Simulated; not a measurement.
A starting guess for TaAg:

```yaml
crystal:
  lattice:
    - [2.88634, 0.00000, 0.00000]
    - [0.00000, 2.88634, 0.00000]
    - [0.00000, 0.00000, 4.00026]
  atoms:
    - { symbol: Ag, position: [0.00000, 0.00000, 0.00000] }
    - { symbol: Ta, position: [0.50000, 0.50000, 0.50000] }
```

**Question.** What pressure does PBEsol (plane waves, PAW) find here?

**Answer.** 2.9 GPa.

**Question.** Cell and atoms are relaxed under the start's symmetry. What changes?

**Answer.** The volume grows by 1.4 % and the energy changes by -36 meV/atom; space group P4/mmm. Structure at the end of this first relaxation, on a coarse k-mesh:
```yaml
crystal:
  lattice:
    - [2.79999, 0.00000, 0.00000]
    - [0.00000, 2.79999, 0.00000]
    - [0.00000, 0.00000, 4.31044]
  atoms:
    - { symbol: Ag, position: [0.00000, 0.00000, 0.00000] }
    - { symbol: Ta, position: [0.50000, 0.50000, 0.50000] }
```

The start of the workflow was typed in or built on a structure type; neither database checked (COD, Materials Project) lists it. Whether it is the stable phase at ambient conditions was not checked. The PBEsol relaxation kept the symmetry of its start; its stability against distortions is not shown here. The run is not spin-polarised. Its formation energy is positive at this level, so the cell may be metastable or incomplete. Spin–orbit coupling is left out wherever it is not named.

Potentials: the later of the program's two PAW sets.
